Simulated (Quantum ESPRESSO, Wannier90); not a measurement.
## WS2 monolayer: Wannier90 run

Materials Project entry mp-224; symmetrised, unrelaxed at this level. Level: PBEsol, no spin polarisation, no spin-orbit coupling; pw.x of Quantum ESPRESSO at 60 Ry with PseudoDojo potentials, 12×12×1 k-points, Wannier90. Density: 12×12×1 mesh, cold smearing 0.01 Ry. The layer is cut from the bulk entry, unrelaxed, and repeats every 17.1 Å along c. Spin-orbit coupling is left out although heavy elements are present.

On the energy scale of pw.x, whose zero is arbitrary, the valence-band maximum lies at 0.17 eV.

Input w.win:

```
num_bands = 9
num_wann = 9
exclude_bands = 1-4,14-27
num_iter = 800
conv_tol = 1.0e-6
conv_window = 4
write_hr = true
write_u_matrices = true
begin projections
f=-0.4981,0.2854,0.0790:s
f=-0.2500,-0.0708,0.3211:s
f=0.2772,0.1433,0.2143:s
f=-0.1755,0.4630,0.0131:s
f=0.4976,0.3946,-0.1755:s
f=0.3634,0.0508,-0.1252:s
f=0.0248,0.3649,-0.0769:s
f=0.4431,-0.4846,-0.1247:s
f=0.0937,-0.2660,0.4335:s
end projections
begin unit_cell_cart
ang
    3.1842198219    0.0000000000    0.0000000000
   -1.5921099110    2.7576152570    0.0000000000
    0.0000000000    0.0000000000   17.1199785120
end unit_cell_cart
begin atoms_frac
W   -0.3333333333  0.3333333333  0.0000000000
S    0.3333333333 -0.3333333333 -0.0911209821
S    0.3333333333 -0.3333333333  0.0911209821
end atoms_frac
mp_grid = 12 12 1
begin kpoints
0.0000000000 0.0000000000 0.0000000000
0.0000000000 0.0833333333 0.0000000000
0.0000000000 0.1666666667 0.0000000000
... (141 more lines: the 12x12x1 mesh through Gamma)
end kpoints
```

Input of pw2wannier90.x that gives the overlap and projection files (equivalent; here they were cut from one run over all bands):

```
&inputpp
  outdir = './out'
  prefix = 'pwscf'
  seedname = 'w'
  write_amn = .true.
  write_mmn = .true.
/
```

Output w.wout (banner and timings cut):

```
                                    ------
                                    SYSTEM
                                    ------

                              Lattice Vectors (Ang)
                    a_1     3.184220   0.000000   0.000000
                    a_2    -1.592110   2.757615   0.000000
                    a_3     0.000000   0.000000  17.119979

                   Unit Cell Volume:     150.32802  (Ang^3)

                        Reciprocal-Space Vectors (Ang^-1)
                    b_1     1.973226   1.139243  -0.000000
                    b_2     0.000000   2.278485   0.000000
                    b_3     0.000000  -0.000000   0.367009

 *----------------------------------------------------------------------------*
 |   Site       Fractional Coordinate          Cartesian Coordinate (Ang)     |
 +----------------------------------------------------------------------------+
 | w    1  -0.33333   0.33333   0.00000   |   -1.59211   0.91921   0.00000    |
 | s    1   0.33333  -0.33333  -0.09112   |    1.59211  -0.91921  -1.55999    |
 | s    2   0.33333  -0.33333   0.09112   |    1.59211  -0.91921   1.55999    |
 *----------------------------------------------------------------------------*
                                ------------
                                K-POINT GRID
                                ------------

             Grid size = 12 x 12 x  1      Total points =  144

 *---------------------------------- MAIN ------------------------------------*
 |  Number of Wannier Functions               :                 9             |
 |  Number of Objective Wannier Functions     :                 9             |
 |  Number of input Bloch states              :                 9             |
 |  Output verbosity (1=low, 5=high)          :                 1             |
 |  Timing Level (1=low, 5=high)              :                 1             |
 |  Optimisation (0=memory, 3=speed)          :                 3             |
 |  Length Unit                               :               Ang             |
 |  Post-processing setup (write *.nnkp)      :                 F             |
 |  Using Gamma-only branch of algorithms     :                 F             |
 *----------------------------------------------------------------------------*
 *------------------------------- WANNIERISE ---------------------------------*
 |  Total number of iterations                :               800             |
 |  Number of CG steps before reset           :                 5             |
 |  Trial step length for line search         :             2.000             |
 |  Convergence tolerence                     :         0.100E-05             |
 |  Convergence window                        :                 4             |
 |  Iterations between writing output         :                 1             |
 |  Iterations between backing up to disk     :               100             |
 |  Write r^2_nm to file                      :                 F             |
 |  Write xyz WF centres to file              :                 F             |
 |  Write on-site energies <0n|H|0n> to file  :                 F             |
 |  Use guiding centre to control phases      :                 F             |
 |  Use phases for initial projections        :                 F             |
 *----------------------------------------------------------------------------*
 *-------------------------------- PLOTTING ----------------------------------*
 |  Plotting Hamiltonian in WF basis          :                 T             |
 *----------------------------------------------------------------------------*

       ... (k-mesh section left out)

 Starting a new Wannier90 calculation ...

 Reading overlaps from w.mmn

 Reading projections from w.amn

 *------------------------------- WANNIERISE ---------------------------------*
 +--------------------------------------------------------------------+<-- CONV
 | Iter  Delta Spread     RMS Gradient      Spread (Ang^2)            |<-- CONV
 +--------------------------------------------------------------------+<-- CONV

 ------------------------------------------------------------------------------
 Initial State
  WF centre and spread    1  ( -2.148277,  0.872506,  1.226488 )     2.57549644
  WF centre and spread    2  ( -2.135102, -0.550687,  0.911171 )    17.29695261
  WF centre and spread    3  (  0.423258,  0.471959,  1.598672 )     9.22261719
  WF centre and spread    4  ( -0.843258,  1.775278,  0.566614 )     3.33867879
  WF centre and spread    5  (  0.224625,  2.133609, -1.001631 )     6.89957371
  WF centre and spread    6  (  1.495038, -0.368643, -1.370429 )     2.69920077
  WF centre and spread    7  ( -0.545474,  1.278867, -1.081571 )     2.07646211
  WF centre and spread    8  (  2.157004, -1.148374, -1.427554 )     2.65668740
  WF centre and spread    9  ( -0.495580, -0.216772,  0.582570 )    47.11778103
  Sum of centres and spreads ( -1.867767,  4.247742,  0.004330 )    93.88345004

      0     0.939E+02     0.0000000000       93.8834500676  <-- CONV
        O_D=     46.3570028 O_OD=     33.4759288 O_TOT=     93.8834501 <-- SPRD
 ------------------------------------------------------------------------------
      1    -0.195E+02     7.9604236114       74.4122629408  <-- CONV
        O_D=     29.5626943 O_OD=     30.7990502 O_TOT=     74.4122629 <-- SPRD
      2    -0.918E+01     4.1937294216       65.2299876565  <-- CONV
        O_D=     23.3011137 O_OD=     27.8783555 O_TOT=     65.2299877 <-- SPRD
      3    -0.729E+01     3.2813659866       57.9358304017  <-- CONV
        O_D=     18.1756451 O_OD=     25.7096668 O_TOT=     57.9358304 <-- SPRD
      4    -0.297E+01     3.3886311202       54.9696319892  <-- CONV
        O_D=     16.5589037 O_OD=     24.3602098 O_TOT=     54.9696320 <-- SPRD
      5    -0.251E+01     3.7523440776       52.4579888405  <-- CONV
        O_D=     14.4312961 O_OD=     23.9761743 O_TOT=     52.4579888 <-- SPRD
       ... (lines left out)
    100    -0.593E-02     1.3944455481       22.9646918568  <-- CONV
        O_D=      0.5560366 O_OD=      8.3581367 O_TOT=     22.9646919 <-- SPRD
       ... (lines left out)
    200    -0.748E-02     1.0994208828       22.3687341798  <-- CONV
        O_D=      0.5157212 O_OD=      7.8024945 O_TOT=     22.3687342 <-- SPRD
       ... (lines left out)
    300    -0.687E-02     0.0962075081       17.6766883676  <-- CONV
        O_D=      0.2605440 O_OD=      3.3656259 O_TOT=     17.6766884 <-- SPRD
       ... (lines left out)
    400    -0.875E-04     0.0147079866       17.0410890420  <-- CONV
        O_D=      0.2548576 O_OD=      2.7357130 O_TOT=     17.0410890 <-- SPRD
       ... (lines left out)
    444    -0.981E-06     0.0011208230       17.0402547021  <-- CONV
        O_D=      0.2548030 O_OD=      2.7349333 O_TOT=     17.0402547 <-- SPRD
    445    -0.820E-06     0.0010177821       17.0402538817  <-- CONV
        O_D=      0.2548033 O_OD=      2.7349321 O_TOT=     17.0402539 <-- SPRD
    446    -0.696E-06     0.0009528832       17.0402531861  <-- CONV
        O_D=      0.2548036 O_OD=      2.7349311 O_TOT=     17.0402532 <-- SPRD
             <<<     Delta < 1.000E-06  over  4 iterations     >>>
             <<< Wannierisation convergence criteria satisfied >>>
 Final State
  WF centre and spread    1  ( -2.576270,  1.487413,  1.028145 )     1.76322239
  WF centre and spread    2  ( -1.592110, -0.919194,  1.975067 )     1.38271204
  WF centre and spread    3  ( -0.000007,  0.000132,  0.000001 )     3.69551988
  WF centre and spread    4  ( -0.607954,  1.487421,  1.028145 )     1.76322274
  WF centre and spread    5  (  0.000029,  2.540085, -1.027552 )     1.76341093
  WF centre and spread    6  (  1.592077, -0.918580, -1.975069 )     1.38269748
  WF centre and spread    7  ( -0.607986,  1.487210, -1.028407 )     1.76313947
  WF centre and spread    8  (  2.200107, -1.270443, -1.028461 )     1.76312534
  WF centre and spread    9  ( -1.592106, -0.217225,  1.028131 )     1.76320289
  Sum of centres and spreads ( -3.184220,  3.676819,  0.000000 )    17.04025316

         Spreads (Ang^2)       Omega I      =    14.050518469
        ================       Omega D      =     0.254803640
                               Omega OD     =     2.734931077
    Final Spread (Ang^2)       Omega Total  =    17.040253186
```
